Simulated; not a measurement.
Input:

CaO:
```
CaO
1.0
    0.00000     2.35399     2.35399
    2.35399     0.00000     2.35399
    2.35399     2.35399     0.00000
Ca O
1 1
Direct
  0.00000   0.00000   0.00000
  0.50000   0.50000   0.50000
```

This is the LDA-relaxed structure.

**Question.** All from LDA in a plane-wave PAW code, unless another level is named. Estimate the Born charges (a third of the trace).

**Answer.** Ca +2.37, O -2.37 e.

**Question.** Predict the electronic dielectric constant ε∞ (DFPT).

**Answer.** 3.88.

**Question.** Give the static dielectric constant ε0 (ions relaxed, cell fixed).

**Answer.** 14.9.

Space group Fm-3m (rock salt). Symmetry was held in the LDA relaxation; phonons on a q-mesh show no instability.

Potentials: the later of the program's two PAW sets.
